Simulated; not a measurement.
TlBr:
```
TlBr
1.0
    3.99124     0.00000     0.00000
    0.00000     3.99124     0.00000
    0.00000     0.00000     3.99124
Tl Br
1 1
Cartesian
  0.00000   0.00000   0.00000
  1.99562   1.99562   1.99562
```

Relaxed with r²SCAN+D4. Independent-particle spectrum: no excitons, no local fields, no scissors shift; 0.1 eV broadening; ε₁ of the summed bands alone.

**Question.** Tabulate the dielectric function from plane-wave PAW r²SCAN+D4.

**Answer.** 

| E (eV) | ε₁ xx | ε₂ xx |
|---|---|---|
| 0.0 | 5.59 | 0.00 |
| 0.5 | 5.63 | 0.00 |
| 1.0 | 5.77 | 0.00 |
| 1.5 | 6.01 | 0.00 |
| 2.0 | 6.47 | 0.00 |
| 2.5 | 7.30 | 0.47 |
| 3.0 | 8.00 | 0.89 |
| 3.5 | 8.77 | 2.51 |
| 4.0 | 9.16 | 3.78 |
| 4.5 | 9.99 | 6.98 |
| 5.0 | 8.02 | 11.45 |
| 5.5 | -1.00 | 12.06 |
| 6.0 | -0.98 | 6.67 |
| 6.5 | -1.54 | 4.63 |
| 7.0 | -0.14 | 4.64 |
| 7.5 | -0.98 | 3.50 |
| 8.0 | -1.44 | 2.69 |
| 8.5 | 0.13 | 1.58 |
| 9.0 | 0.14 | 2.39 |
| 9.5 | 0.66 | 2.56 |
| 10.0 | 0.46 | 3.07 |
| 10.5 | -0.84 | 2.25 |
| 11.0 | -0.50 | 1.54 |
| 11.5 | -0.05 | 1.21 |
| 12.0 | 0.12 | 1.18 |

**Question.** From ε at 2.6 eV (xx: 7.37 + 0.58i), find n, k, the normal reflectivity and the absorption coefficient.

**Answer.** n = 2.72, k = 0.107, R = 21 %, α = 2kE/ħc = 28000 cm⁻¹.

With all bands, ε∞ without local fields is 5.73. DFPT, with local fields, gives 5.47.

Space group Pm-3m (CsCl type). The cell was relaxed with r²SCAN+D4 under the symmetry of its start; phonons on a q-mesh show no instability. Spin–orbit coupling is left out wherever it is not named.

Potentials: the later of the program's two PAW sets.
